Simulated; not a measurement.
Input file for the program:

Input:
```yaml
crystal:
  lattice:
    - [0.0, 2.3833668797, 2.3833668797]
    - [2.3833668797, 0.0, 2.3833668797]
    - [2.3833668797, 2.3833668797, 0.0]
  atoms:
    - { symbol: Ca, position: [0.0, 0.0, 0.0] }
    - { symbol: O, position: [0.5, 0.5, 0.5] }
kpoints:
  mp_grid: { grid: [7, 7, 7] }
hamiltonian:
  xc: hse06
  pseudopotentials: { paw: { folder: ./paw }, kind: paw }
scf:
  n_extra_bands: 6
  occupations: { method: fixed }
output:
  eigenvalues: true
  eigenstates:
    e_range: [-9.0, 13.3]
    kpoints:
      - [0.0, 0.0, 0.0]  # VBM
      - [0.0, 0.5, 0.5]  # CBM
      - [0.0, 0.0, 0.0]  # GAMMA
      - [0.5, 0.0, 0.5]  # X
      - [0.5, 0.5, 0.5]  # L
      - [0.5, 0.25, 0.75]  # W
      - [0.375, 0.375, 0.75]  # K
      - [0.625, 0.25, 0.625]  # U
```

Output (shortened):

```
Pseudopotential: Ca, paw, valence charge 10
Pseudopotential: O, paw, valence charge 6
Functional definition: HSE06
davidson cushion auto → on  (no smearing: the cushion is to keep the highest requested band from converging to the state above it …
Crystal: 2 atoms, lattice volume = 27.077 Å³
Basis set: ecut = 420 eV, 531 PW (Γ)
Bands: 14, of which v1, the nominal top of the filled ones, is band 8 counted from 1 (7 counted from 0)
Symmetry: 48 space group operations
Space group: Fm-3m (ITA 225), of the structure as read, at distance tolerance 3.0e-5 Å
k-points: 20 of 343
SCF iter   1: F=—  HF=-2388.280218 eV  |F-HF|=—  |Δ(HF+E_count)|=         —  Δρ=1.01e-1  dr2=2.52e0  ethr=1.00e-1  ⟨swp⟩=5.8  Hψ=1149  notcnv=0
preconditioner: auto → none
SCF iter   2: F=—  HF=-2388.112504 eV  |F-HF|=—  |Δ(HF+E_count)|=   1.68e-1  Δρ=8.72e-2  dr2=1.96e0  ethr=1.57e-2  ⟨swp⟩=3.5  Hψ=826  notcnv=0
iter 3 solved again at ethr=4.17e-4 eV; its pass at ethr=1.22e-2 eV (dr2=6.68e-2 eV) is discarded
SCF iter   3: F=—  HF=-2387.683686 eV  |F-HF|=—  |Δ(HF+E_count)|=   4.29e-1  Δρ=1.68e-2  dr2=6.42e-2  ethr=4.17e-4  ⟨swp⟩=3.1  Hψ=1401  notcnv=0
SCF iter   4: F=—  HF=-2387.711436 eV  |F-HF|=—  |Δ(HF+E_count)|=   2.78e-2  Δρ=5.23e-3  dr2=4.01e-3  ethr=4.01e-4  ⟨swp⟩=2.0  Hψ=640  notcnv=0
SCF iter   5: F=-2387.715009 eV  HF=-2387.715273 eV  |F-HF|=2.63e-4  |Δ(HF+E_count)|=   3.84e-3  Δρ=1.13e-3  dr2=3.32e-4  ethr=2.51e-5  ⟨swp⟩=3.4  Hψ=799  notcnv=0
SCF 1 stopped early in 5 iterations: F = -2387.715009 eV  dr2 = 3.32e-4
Crystal: 2 atoms, lattice volume = 27.077 Å³
Exchange kernel: α = 0.2500, screened, ω = 0.2079 Å⁻¹, Wigner–Seitz truncation, v(0) = 1046.5508 eV·Å³, q-mesh 7×7×7, nearest image of the exchange supercell L …
Frozen-core exchange: fock
SCF iter   1: F=—  HF=-2388.316896 eV  |F-HF|=—  |Δ(HF+E_count)|=         —  Δρ=1.07e-2  dr2=5.16e-2  ethr=2.08e-5  ⟨swp⟩=5.0  Hψ=1214  notcnv=0
preconditioner: auto → none
SCF iter   2: F=—  HF=-2388.301844 eV  |F-HF|=—  |Δ(HF+E_count)|=   1.51e-2  Δρ=3.30e-3  dr2=4.13e-3  ethr=2.08e-5  ⟨swp⟩=4.0  Hψ=990  notcnv=0
SCF iter   3: F=—  HF=-2388.306488 eV  |F-HF|=—  |Δ(HF+E_count)|=   4.64e-3  Δρ=1.56e-3  dr2=7.25e-4  ethr=2.01e-5  ⟨swp⟩=3.0  Hψ=809  notcnv=0
SCF iter   4: F=—  HF=-2388.306292 eV  |F-HF|=—  |Δ(HF+E_count)|=   1.96e-4  Δρ=2.94e-4  dr2=4.13e-5  ethr=3.89e-6  ⟨swp⟩=3.0  Hψ=702  notcnv=0
SCF iter   5: F=—  HF=-2388.306389 eV  |F-HF|=—  |Δ(HF+E_count)|=   9.69e-5  Δρ=3.97e-4  dr2=2.90e-5  ethr=1.63e-7  ⟨swp⟩=3.0  Hψ=819  notcnv=0
SCF iter   6: F=-2388.306379 eV  HF=-2388.306382 eV  |F-HF|=3.42e-6  |Δ(HF+E_count)|=   6.89e-6  Δρ=1.14e-4  dr2=4.53e-6  ethr=1.63e-7  ⟨swp⟩=2.2  Hψ=650  notcnv=0
SCF 2 stopped early in 6 iterations: F = -2388.306379 eV  dr2 = 4.53e-6
hybrid outer 1: dexx = +6.104e-3 eV, tail = 1.83e-5 eV
Crystal: 2 atoms, lattice volume = 27.077 Å³
Exchange kernel: α = 0.2500, screened, ω = 0.2079 Å⁻¹, Wigner–Seitz truncation, v(0) = 1046.5508 eV·Å³, q-mesh 7×7×7, nearest image of the exchange supercell L …
Frozen-core exchange: fock
SCF iter   1: F=—  HF=-2388.306406 eV  |F-HF|=—  |Δ(HF+E_count)|=         —  Δρ=8.12e-5  dr2=9.53e-7  ethr=5.71e-7  ⟨swp⟩=2.8  Hψ=665  notcnv=0
preconditioner: auto → none
SCF iter   2: F=—  HF=-2388.306406 eV  |F-HF|=—  |Δ(HF+E_count)|=   3.89e-7  Δρ=5.91e-5  dr2=1.19e-6  ethr=5.54e-9  ⟨swp⟩=4.0  Hψ=934  notcnv=0
iter 3 solved again at ethr=2.00e-10 eV; its pass at ethr=5.54e-9 eV (dr2=3.20e-8 eV) is discarded
SCF iter   3: F=-2388.306406 eV  HF=-2388.306406 eV  |F-HF|=2.85e-8  |Δ(HF+E_count)|=   3.26e-7  Δρ=1.24e-5  dr2=6.48e-8  ethr=2.00e-10  ⟨swp⟩=3.2  Hψ=1413  notcnv=0
SCF 3 converged in 3 iterations: F = -2388.306406 eV  dr2 = 6.48e-8
hybrid outer 2: dexx = +2.216e-7 eV, tail = 1.36e-7 eV, Δε = 2.77e-3 eV (about 3.04e-4 eV left of the loop's levels)
the search or the solves at the SCF's close seem to have found levels that the self-consistency loop had missed (the run counts 1) …
NSCF: frozen V_eff on 8 k-points
hybrid SCF converged: 2 outer / 9 inner (+5 warm-up), last move |dexx| = 2.22e-7 eV, tail = 1.36e-7 eV
Stability not checked (fock_operator)
Free energy (F): -2388.306406 eV
Frozen-core exchange: fock
Harris-Foulkes:  -2388.306406 eV  (|F-HF|=2.85e-8)
Internal energy: -2388.306406 eV  (E = F + TS)
E sigma→0 (E₀):  -2388.306406 eV
Fermi energy:    6.908144 eV
--- Per-component energies (eV) ---
  E_band       = -127.861364
  E_kinetic    = 427.317097
  E_local      = -877.819258  (includes V_loc(G=0)·N_el)
  E_nonlocal   = 140.905022
  E_hartree    = 291.519787
  E_xc         = -161.767256
  E_vxc        = -201.335698  (∫ρ·V_xc dr)
  E_exx        = -48.392199  (= α·E_x^exact, valence–valence)
  E_paw        = -1020.559431  (= ΣΔE_a)
  E_vpaw       = -103.187852  (= ΣTr[D̂ρ^β])
  E_aug_tail   = 0.000747  (compensation charges beyond the density's cutoff)
  E_ewald      = -1139.332029
  E_core_change = -0.178885  (= ΣΔE_core)
  E_smearing   =  0.000000  (= −TS)
  E_closure    =  0.000000  (closes the sum)
  Σ components = -2388.306406   (vs F -2388.306406, Δ=0.00e0)
  [band-id]    e_kinetic+e_local+e_nonlocal+2·e_hartree+e_vxc+2·e_exx+e_vpaw+e_augmentation_tail = -127.864765   (vs E_band -127.861364, Δ=-3.40e-3)
--- Band table (eV; the first three rows and the last of 20) ---
  k-point 0: bands = ["-33.1800", "-12.4478", "-12.4478", "-12.4478", "-10.1617", "6.9081", "6.9081", "6.9081", "13.3760", "15.1692", "15.1692", "15.1692", "16.8340", "16.8340"]
  k-point 1: bands = ["-33.1580", "-12.8184", "-12.4578", "-12.4578", "-9.7742", "6.2131", "6.6240", "6.6240", "14.2722", "15.0886", "15.5551", "15.5551", "17.3634", "17.3634"]
  k-point 2: bands = ["-33.1081", "-13.4252", "-12.4799", "-12.4799", "-9.1254", "4.9788", "6.0587", "6.0587", "15.2246", "16.0726", "16.5351", "16.5351", "18.5864", "18.5864"]
  k-point 19: bands = ["-33.0283", "-13.1782", "-12.9531", "-12.7303", "-9.3224", "5.3438", "5.6913", "5.8734", "14.7115", "15.8853", "17.7635", "18.7635", "19.4346", "23.0448"]
```

Cost: around 40 core-seconds (rough) on shared cores.

The points marked VBM and CBM come from a semilocal run.

The PBEsol relaxation kept the symmetry of its start. The volume moved by -56 % from the start of the relaxation.

Potentials: the earlier of the program's two PAW sets. The files were generated under PBE; for other functionals the program regenerates the frozen cores, and for LDA and PBEsol the local potential too.

The program is a plane-wave DFT code.
